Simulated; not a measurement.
## What a change of settings does to a run on Lu

The geometry is COD entry 9010998, unchecked; take it as a test cell. The listed cell was then made from it by scaling, straining or moving an atom.

First run: DFT, PBEsol, PAW with the program's default frozen-core files, scalar-relativistic.

Command: `dft run input.yaml --threads 1 --pin off --max-ram 2048MiB --backend cpu --events-out ev --progress --plain --runs-dir out` The run took 40 s on 1 thread of Arm Neoverse V1 (shared host).

```yaml
crystal:
  lattice:
    - [3.5491987075, 0.0, 0.0]
    - [-1.7745993538, 3.0736962438, 0.0]
    - [0.0, 0.0, 5.6239465347]
  atoms:
    - { symbol: Lu, position: [0.3333333333, 0.6666666667, 0.25] }
    - { symbol: Lu, position: [0.6666666667, 0.3333333333, 0.75] }
kpoints:
  mp_grid: { grid: [11, 11, 6] }
scf:
  occupations: { method: fermi_dirac, width: 0.05 }
hamiltonian:
  xc: pbesol
  pseudopotentials: { kind: paw }
output:
  forces: true
  stress: true
  efg: { contact_densities: true }
relax:
  f_tol: 0.005
  max_steps: 80
  cell: {}
```

Result: converged; relaxed volume 27.456 Å³/atom; 31 SCF iterations in all.

No spin–orbit coupling, which matters for the heavy atoms here.

The input is then changed:

```diff
@@ -10,5 +10,5 @@
   mp_grid: { grid: [11, 11, 6] }
 scf:
-  occupations: { method: fermi_dirac, width: 0.05 }
+  occupations: { method: gaussian, width: 0.3 }
 hamiltonian:
   xc: pbesol
@@ -18,4 +18,8 @@
   stress: true
   efg: { contact_densities: true }
+  write_density: true
+  write_potential: true
+  elf: true
+  volumetric_format: npy
 relax:
   f_tol: 0.005
```

Question: What does the second run give?

Answer: It converged; energy at zero smearing +0.7 meV/atom from the first run; relaxed volume 27.587 Å³/atom; 32 SCF iterations in all.
